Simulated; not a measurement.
InP (wurtzite, P6_3mc), PBE (plane waves, PAW), all energies at zero smearing, with the estimated change up to a 700 eV cutoff added, with one set of potentials and settings (totals compare only within such a set). Cell of 4 atoms (2 In, 2 P): -12707.997 eV.

```csv
element,reference phase,E (eV/atom)
In,"I4/mmm, 1 atoms in the cell",-5597.8481
P,"Cmce, 4 atoms in the cell",-755.6743
```

Formation energy per atom, worked out: (-12707.997 − 2×(-5597.8481) − 2×(-755.6743))/4 = -0.238 eV/atom (-23 kJ per mol of atoms), at 0 K, without zero-point energy or fitted corrections.

The first step of the workflow began from a Materials Project structure, measured or hypothetical; the Crystallography Open Database copy checked does not list it. It is not the phase usual at ambient conditions (space group No. 216). The cell was relaxed with PBE under the symmetry of its start; its stability against distortions is not shown here. The references are the lowest solids computed at this level, not always the standard phases.

Potentials: the later of the program's two PAW sets.
